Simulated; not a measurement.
Cs₃Sb:
```
CELL_PARAMETERS angstrom
      0.00000     4.60972     4.60972
      4.60972     0.00000     4.60972
      4.60972     4.60972     0.00000
ATOMIC_POSITIONS crystal
  Cs 0.75000 0.75000 0.75000
  Cs 0.25000 0.25000 0.25000
  Cs 0.50000 0.50000 0.50000
  Sb 0.00000 0.00000 0.00000
```

Relaxed with r²SCAN. Special points in fractions of this cell's reciprocal vectors: Γ (0.000, 0.000, 0.000); X (0.500, 0.000, 0.500); U (0.625, 0.250, 0.625); K (0.375, 0.375, 0.750); L (0.500, 0.500, 0.500); W (0.500, 0.250, 0.750).

Task: List the band energies nearest the valence-band maximum at these points for the unnamed program at the r²SCAN with spin–orbit coupling level (PAW).

Result: In eV from the valence-band maximum; about four levels below and three above (degenerate sets whole), none deeper than 8.9 eV; points with the same levels are listed once.

```csv
k,below,above
Γ,-0.36 -0.36 -0.36 -0.36,1.17 1.17 1.32 1.32 1.32 1.32
X,-0.20 -0.20 0.00 0.00,1.41 1.41 1.75 1.75
U,-0.41 -0.41 -0.24 -0.24,1.88 1.88 1.95 1.95
L,-0.64 -0.64 -0.43 -0.43,2.60 2.60 2.79 2.79
W,-0.48 -0.48 -0.24 -0.24,1.95 1.95 2.31 2.31
```

Space group Fm-3m. The workflow started from a Materials Project entry (that database holds measured and hypothetical structures alike); the Crystallography Open Database copy checked does not list it. Whether it is the stable phase at ambient conditions was not checked. The cell was relaxed with r²SCAN under the symmetry of its start; its stability against distortions is not shown here.

Potentials: the later of the program's two PAW sets.
